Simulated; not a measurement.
Structures of Ca₂SnGe₂: which is lowest?

Plane-wave DFT with scalar-relativistic PAW potentials, cutoff 420 eV, Γ-centred meshes chosen by cell and gap, Gaussian smearing with energies taken to zero width. Every cell was relaxed (cell and atoms) in a run of its own, within the symmetry of its start. Functional: PBE.

Relaxed structures (starts from databases or built by putting these elements on another compound's sites):
A. I4/mmm, 5 atoms in the computed cell, a = 4.952 Å, c = 11.535 Å; sites (symmetry × multiplicity) Ca -4m2 × 4, Sn 4/mmm × 2, Ge 4mm × 4; start: built
B. I4/mmm, 5 atoms in the computed cell, a = 3.747 Å, c = 18.732 Å; sites (symmetry × multiplicity) Ca 4mm × 4, Sn 4/mmm × 2, Ge -4m2 × 4; start: built

Rank them by energy. Could pressure change the order?

```tsv
structure	group	E − E(lowest) (meV/atom)	V (Å³/atom)	gap on mesh (eV)
B	I4/mmm	0.0	26.29	0.00
A	I4/mmm	253	28.29	0.00
```

B is lowest, 253 meV/atom under A. The lowest is also the densest of these, so pressure wouldn't bring one of the others in at first order. Other structures may lie lower than all of these, and vibrations aren't counted.

Time and hardware: of two timed runs behind this (PBE cell relaxation; inputs of 5 atoms), the shorter took 3.2 min of wall time and the longer 3.8 min, on one thread of Arm Neoverse V1 or Intel Xeon Platinum 8488C (Sapphire Rapids). The hosts were shared, and the program was a development build.
